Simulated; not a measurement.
A plane-wave DFT run (scalar-relativistic PAW potentials unless the input names others): input and command.

```yaml
crystal:
  lattice:
    - [4.0597679931, 0.0, 0.0]
    - [0.0430413461, 5.7564153461, 0.0]
    - [0.0, 0.0, 22.7869734401]
  atoms:
    - { symbol: O, position: [0.511606151, 0.2669179408, 0.373020139] }
    - { symbol: O, position: [0.511606151, 0.7669179408, 0.3756897396] }
    - { symbol: Ba, position: [0.9950454834, 0.4950454834, 0.4371774697] }
    - { symbol: Ti, position: [0.4808124839, 0.9808124839, 0.4371774697] }
    - { symbol: O, position: [0.0222297307, 0.011606151, 0.4371774697] }
    - { symbol: O, position: [0.5034452962, 0.7569138579, 0.4965624698] }
    - { symbol: O, position: [0.5077380217, 0.2565244556, 0.4931320022] }
    - { symbol: Ba, position: [0.999320918, 0.9839964941, 0.5849200844] }
    - { symbol: Ti, position: [0.5008508984, 0.4913930106, 0.5660829106] }
    - { symbol: O, position: [-0.0007906899, 0.4975381675, 0.5549241241] }
    - { symbol: O, position: [0.4992770869, 0.242870293, 0.6129118872] }
    - { symbol: O, position: [0.4992148098, 0.724913358, 0.6178904308] }
basis:
  ecutwfc: 420
kpoints:
  mp_grid: { grid: [7, 5, 1] }
hamiltonian:
  xc: pbe
scf:
  occupations: { method: gaussian, width: 0.05 }
output:
  forces: true
  eigenvalues: true
efield:
  axis: 3
  dipole_correction: true
  ramp_width: 0.04
accuracy: low
```

```bash
dft run input.yaml --threads 2 --pin off --max-ram 5120MiB --backend cpu --events-out ev --progress --plain --runs-dir out
```

Abridged log:
```
Pseudopotentials: kind: paw
Pseudopotential: O, paw, valence charge 6, recommended cutoff 420 eV (normal)
Pseudopotential: Ba, paw, valence charge 10, recommended cutoff 420 eV (normal)
Pseudopotential: Ti, paw, valence charge 12, recommended cutoff 420 eV (normal)
Functional definition: PBE
Crystal: 12 atoms, lattice volume = 532.525 Å³
Basis set: ecut = 420 eV, 10439 PW (Γ), exchange–correlation on 60×80×320 points (8 copies of the dense FFT grid, shifted against one another)
Bands: 58, of which v1, the nominal top of the filled ones, is band 46 counted from 1 (45 counted from 0)
Symmetry: 1 space group operations
Space group: P1 (ITA 1), of the structure as read, at distance tolerance 8.1e-5 Å
k-points: 18 of 35 (time reversal used)
Initial density: superposition of atomic densities (neutral atoms: chi_scale 0, normalization atom), corrected by the library's trained network
Initial wavefunctions: pseudopotential atomic-orbital guess
Functional: x = pbe(κ = 0.804, μ = 0.21951497), c = pbe(β = 0.06672455)
SCF iter   1: F=—  HF=-21442.943552 eV  |F-HF|=—  |Δ(HF+E_count)|=         —  Δρ=1.08e-2  dr2=1.09e0  ethr=1.77e-3  p=0.193 e·Å  D=6.56e-2 V/Å  ΔV_dip=-1.50 eV  dr2_dipole=8.82e-2  V_vac-E_F(+/−)=6.77/8.26 eV  ⟨swp⟩=8.9  Hψ=5156  notcnv=0  defer=44
efield: sawtooth ramp at fractional position 0.9755 (placed from the atoms, in the widest stretch of the axis that holds none; the zero of the levels goes with the place), width 0.0400; the density the first Hamiltonian is built on has a dipole p = 0.193 e·Å; the dipole correction subtracts the counter field D = 6.56e-2 V/Å, which shifts the + side's vacuum level by -1.50 eV against the − side's; the planar-averaged density in the ramp window peaks in size at 2.4e-6 e/Å³
SCF iter   2: F=—  HF=-21442.930324 eV  |F-HF|=—  |Δ(HF+E_count)|=   1.32e-2  Δρ=1.04e-2  dr2=5.59e-1  ethr=1.18e-3  p=0.202 e·Å  D=6.86e-2 V/Å  ΔV_dip=-1.56 eV  dr2_dipole=5.37e-2  V_vac-E_F(+/−)=6.89/8.46 eV  ⟨swp⟩=2.0  Hψ=1322  notcnv=0  defer=68
SCF iter   3: F=—  HF=-21442.913365 eV  |F-HF|=—  |Δ(HF+E_count)|=   1.70e-2  Δρ=2.59e-3  dr2=2.68e-2  ethr=6.08e-4  p=0.201 e·Å  D=6.83e-2 V/Å  ΔV_dip=-1.56 eV  dr2_dipole=9.44e-6  V_vac-E_F(+/−)=6.90/8.46 eV  ⟨swp⟩=2.0  Hψ=1088  notcnv=0  defer=68
SCF iter   4: F=—  HF=-21442.914163 eV  |F-HF|=—  |Δ(HF+E_count)|=   7.98e-4  Δρ=1.84e-3  dr2=4.18e-2  ethr=2.91e-5  p=0.203 e·Å  D=6.89e-2 V/Å  ΔV_dip=-1.57 eV  dr2_dipole=4.35e-3  V_vac-E_F(+/−)=6.92/8.49 eV  ⟨swp⟩=1.6  Hψ=990  notcnv=0  defer=68
SCF iter   5: F=—  HF=-21442.913559 eV  |F-HF|=—  |Δ(HF+E_count)|=   6.04e-4  Δρ=7.66e-4  dr2=4.51e-3  ethr=2.91e-5  p=0.204 e·Å  D=6.94e-2 V/Å  ΔV_dip=-1.58 eV  dr2_dipole=8.34e-6  V_vac-E_F(+/−)=6.94/8.52 eV  ⟨swp⟩=1.0  Hψ=976  notcnv=0  defer=68
SCF iter   6: F=—  HF=-21442.914131 eV  |F-HF|=—  |Δ(HF+E_count)|=   5.72e-4  Δρ=5.25e-4  dr2=2.16e-3  ethr=4.90e-6  p=0.204 e·Å  D=6.95e-2 V/Å  ΔV_dip=-1.58 eV  dr2_dipole=3.56e-5  V_vac-E_F(+/−)=6.94/8.52 eV  ⟨swp⟩=1.7  Hψ=1007  notcnv=0  defer=68
SCF iter   7: F=—  HF=-21442.914177 eV  |F-HF|=—  |Δ(HF+E_count)|=   4.58e-5  Δρ=3.52e-4  dr2=9.62e-4  ethr=2.35e-6  p=0.205 e·Å  D=6.96e-2 V/Å  ΔV_dip=-1.59 eV  dr2_dipole=1.02e-5  V_vac-E_F(+/−)=6.94/8.52 eV  ⟨swp⟩=2.0  Hψ=1033  notcnv=0  defer=68
SCF iter   8: F=—  HF=-21442.914227 eV  |F-HF|=—  |Δ(HF+E_count)|=   5.02e-5  Δρ=2.48e-4  dr2=5.06e-4  ethr=1.05e-6  p=0.205 e·Å  D=6.96e-2 V/Å  ΔV_dip=-1.59 eV  dr2_dipole=1.03e-5  V_vac-E_F(+/−)=6.93/8.52 eV  ⟨swp⟩=1.9  Hψ=1029  notcnv=0  defer=68
SCF iter   9: F=—  HF=-21442.914270 eV  |F-HF|=—  |Δ(HF+E_count)|=   4.31e-5  Δρ=1.68e-4  dr2=2.96e-4  ethr=5.49e-7  p=0.205 e·Å  D=6.96e-2 V/Å  ΔV_dip=-1.59 eV  dr2_dipole=3.66e-5  V_vac-E_F(+/−)=6.93/8.52 eV  ⟨swp⟩=1.1  Hψ=977  notcnv=0  defer=68
SCF iter  10: F=—  HF=-21442.914269 eV  |F-HF|=—  |Δ(HF+E_count)|=   9.16e-7  Δρ=9.43e-5  dr2=8.49e-5  ethr=3.21e-7  p=0.205 e·Å  D=6.96e-2 V/Å  ΔV_dip=-1.59 eV  dr2_dipole=7.48e-6  V_vac-E_F(+/−)=6.93/8.52 eV  ⟨swp⟩=1.0  Hψ=976  notcnv=0  defer=68
SCF iter  11: F=—  HF=-21442.914331 eV  |F-HF|=—  |Δ(HF+E_count)|=   6.24e-5  Δρ=4.47e-5  dr2=1.39e-5  ethr=9.23e-8  p=0.205 e·Å  D=6.95e-2 V/Å  ΔV_dip=-1.58 eV  dr2_dipole=4.54e-8  V_vac-E_F(+/−)=6.93/8.52 eV  ⟨swp⟩=1.3  Hψ=993  notcnv=0  defer=68
SCF iter  12: F=—  HF=-21442.914345 eV  |F-HF|=—  |Δ(HF+E_count)|=   1.41e-5  Δρ=2.19e-5  dr2=3.29e-6  ethr=1.51e-8  p=0.205 e·Å  D=6.95e-2 V/Å  ΔV_dip=-1.58 eV  dr2_dipole=8.73e-10  V_vac-E_F(+/−)=6.93/8.52 eV  ⟨swp⟩=1.6  Hψ=999  notcnv=0  defer=68
SCF iter  13: F=—  HF=-21442.914350 eV  |F-HF|=—  |Δ(HF+E_count)|=   4.77e-6  Δρ=1.03e-5  dr2=8.02e-7  ethr=3.58e-9  p=0.205 e·Å  D=6.95e-2 V/Å  ΔV_dip=-1.58 eV  dr2_dipole=4.58e-8  V_vac-E_F(+/−)=6.93/8.52 eV  ⟨swp⟩=1.7  Hψ=1042  notcnv=0  defer=68
SCF iter  14: F=—  HF=-21442.914351 eV  |F-HF|=—  |Δ(HF+E_count)|=   1.20e-6  Δρ=5.78e-6  dr2=2.14e-7  ethr=8.72e-10  p=0.205 e·Å  D=6.95e-2 V/Å  ΔV_dip=-1.58 eV  dr2_dipole=1.76e-9  V_vac-E_F(+/−)=6.93/8.52 eV  ⟨swp⟩=2.6  Hψ=1455  notcnv=0  defer=68
SCF iter  15: F=-21442.914352 eV  HF=-21442.914352 eV  |F-HF|=2.38e-7  |Δ(HF+E_count)|=   1.52e-7  Δρ=2.54e-6  dr2=4.16e-8  ethr=1.09e-10  p=0.205 e·Å  D=6.95e-2 V/Å  ΔV_dip=-1.58 eV  dr2_dipole=5.15e-9  V_vac-E_F(+/−)=6.93/8.52 eV  ⟨swp⟩=16.6  Hψ=5308  notcnv=0
SCF 1 converged in 15 iterations: F = -21442.914352 eV  dr2 = 4.16e-8
SCF converged after 15 iterations
Free energy (F): -21442.914352 eV
Harris-Foulkes:  -21442.914352 eV  (|F-HF|=2.38e-7)
Internal energy: -21442.891116 eV  (E = F + TS)
E sigma→0 (E₀):  -21442.902734 eV
Entropy (-TS):   -0.023236 eV (-1.936 meV/atom)
Fermi energy:    -3.103844 eV
Dipole field:    D = 0.069574 V/Å  (p = 0.204751 e·Å, saw-weighted, corrected)
Work function:   Φ+ = 6.9319 eV   Φ− = 8.5173 eV
Levels:          The Fermi level and band energies are counted from a zero that moves with the ramp; work functions are not
--- Forces (eV/Å), atoms counted from 1 ---
  atom   1  O     -0.07441444    -0.82090760     1.42183460
  atom   2  O      0.03606325     0.41753112     0.92049734
  atom   3  Ba     0.08630402    -0.07327232    -1.27828614
  atom   4  Ti     0.48694310     0.70125303    -1.17308348
  atom   5  O     -0.54019853    -0.27220066     0.15583146
  atom   6  O     -0.00196497     0.00140822    -0.01021020
  atom   7  O      0.00174849    -0.01774363    -0.01545142
  atom   8  Ba    -0.00633058     0.01104386     0.00164886
  atom   9  Ti     0.00858989     0.02057829    -0.00362537
  atom  10  O      0.00524022     0.01507862     0.00108512
  atom  11  O     -0.00086995     0.01061593    -0.01379191
  atom  12  O     -0.00108849     0.00658114    -0.00651129
```

Apart from outputs, empty bands and the relaxation, which only the reference makes, the input differs from a reference run on usual settings in accuracy: not typed → "low". The reference, at the same geometry, ended its own course with largest force 1.644 eV/Å (on an atom or along a direction that it held fixed), no gap on the mesh. This run converged in 15 SCF iterations with an energy at zero smearing within 0.01 meV/atom of the reference's, largest force 1.643 eV/Å, no gap on the mesh. 

It took 42 s on 2 threads of Arm Neoverse V1, with other jobs on the host, peak memory 0.91 GiB.